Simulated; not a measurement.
A starting guess for TaSiO:

```
CELL_PARAMETERS angstrom
      3.14060     0.00000     0.00000
      0.00000     3.14060     0.00000
      0.00000     0.00000     7.17290
ATOMIC_POSITIONS crystal
  Ta 0.00000 0.50000 0.73083
  Ta 0.50000 0.00000 0.26917
  Si 0.00000 0.00000 0.00000
  Si 0.50000 0.50000 0.00000
  O  0.50000 0.00000 0.62254
  O  0.00000 0.50000 0.37746
```

Task: What pressure and largest force component does DFT-r²SCAN with PAW potentials find here?

Result: 14.6 GPa and 3.91 eV/Å.

Task: Cell and atoms are relaxed under the start's symmetry. What changes?

Result: The volume grows by 3.9 % and the energy changes by -181 meV/atom; space group P4/nmm. Structure at the end of this first relaxation, on a coarse k-mesh:
```
CELL_PARAMETERS angstrom
      3.26302     0.00000     0.00000
      0.00000     3.26302     0.00000
      0.00000     0.00000     6.90369
ATOMIC_POSITIONS crystal
  Ta 0.00000 0.50000 0.70491
  Ta 0.50000 0.00000 0.29509
  Si 0.00000 0.00000 0.00000
  Si 0.50000 0.50000 0.00000
  O  0.50000 0.00000 0.60327
  O  0.00000 0.50000 0.39673
```

The start of the workflow was typed in or built on a structure type; neither database checked (COD, Materials Project) lists it. Its standing as an ambient phase is unchecked. The cell was relaxed with r²SCAN under the symmetry of its start; its stability against distortions is not shown here. No spin polarisation was allowed. Scalar-relativistic: spin–orbit coupling is off unless named, which matters more the heavier the elements.

Potentials: the earlier of the program's two PAW sets. The files were generated under PBE; for other functionals the program regenerates the frozen cores, and for LDA and PBEsol the local potential too.
